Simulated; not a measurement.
Starting cell, ZrN (rock salt):

```yaml
crystal:
  lattice:
    - [0.00000, 4.59474, 4.59474]
    - [2.29737, 2.29737, 4.59474]
    - [2.29737, 2.29737, 0.00000]
  atoms:
    - { symbol: N, position: [0.00000, 0.00000, 0.00000] }
    - { symbol: N, position: [0.50000, 0.00000, 0.00000] }
    - { symbol: Zr, position: [0.00000, 0.50000, 0.50000] }
    - { symbol: Zr, position: [0.50000, 0.50000, 0.50000] }
```

A phonon eigenvector at X = (0.5, 0.5, 0.0) is frozen into this cell: atom i moves by Q times the vector below, so Q is the largest atomic displacement, in Å. The cell is held. (q is in reciprocal vectors of the primitive cell; the cell shown is doubled to hold the pattern.)

```tsv
atom	x	y	z
N1	0.000	0.000	0.384
N2	0.000	0.000	-0.384
Zr3	0.000	0.000	1.000
Zr4	0.000	0.000	-1.000
```

Level of theory: PBE (plane waves to 420 eV, PAW, scalar-relativistic). k mesh 17×17×17 (Γ-centred), Fermi-Dirac smearing 0.05 eV. The energy includes the smearing's −TS. With partly filled bands, energies and forces of such displacements shift with the k mesh and the smearing. ZrN is run without spin polarisation. ZrN was relaxed with its symmetry unable to fall. The zero of ΔE is the undisplaced structure.

What ΔE (eV/cell) does the calculation give at Q (Å) = -0.180, -0.090, -0.030, 0.120, 0.150?


```json
[
 {"Q (Å)": "-0.180", "ΔE (eV/cell)": "0.592"},
 {"Q (Å)": "-0.090", "ΔE (eV/cell)": "0.145"},
 {"Q (Å)": "-0.030", "ΔE (eV/cell)": "0.016"},
 {"Q (Å)": "0.120", "ΔE (eV/cell)": "0.259"},
 {"Q (Å)": "0.150", "ΔE (eV/cell)": "0.407"}
]
```

(For displaced atoms, the force is minus the slope of the energy, and its curvature is a force constant, which sets phonon frequencies.)
